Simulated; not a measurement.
The relaxed structure here is a generated cell of In: the first start was made by a random draw of sites in a space group, and the end was not matched to a known phase here, so it may be hypothetical. Known forms of In include space group No. 139.

The end point of a relaxation of In. Calculation: r2SCAN (plane waves to 500 eV, PAW, scalar-relativistic).

```
CELL_PARAMETERS angstrom
      6.64250     0.00000     0.00000
      0.00000     6.64250     0.00000
      0.00000     0.00000     3.13206
ATOMIC_POSITIONS crystal
  In 0.50000 0.19810 0.00000
  In 0.50000 0.80190 0.50000
  In 0.80190 0.50000 0.75000
  In 0.19810 0.50000 0.25000
```

Q: Determine the symmetry and give the standard cell with its independent sites.

A: Space group P4₃22 (No. 95); a = 6.642 Å, b = 6.642 Å, c = 3.132 Å, α = 90.00°, β = 90.00°, γ = 90.00°

```csv
atom,site,symmetry,x,y,z
In,4b,.2.,0.5000,0.8019,0.5000
```

Q: Give the shortest distances between elements (the closest pairs, up to four, under 3.6 Å).

A: In–In 2.94 Å.

```json
{
  "volume_per_atom": "34.55 Å³",
  "density": "5.52 g/cm³",
  "band_gap": "no gap (metallic)",
  "Density of states at the Fermi level": "about 0.34 states/eV/atom (0.05 eV Fermi–Dirac broadening, 7×7×15 k-mesh)"
}
```

No spin polarisation in the result.

The run could not lose the symmetry of its start: the end is stationary, and may be a saddle point rather than a minimum.
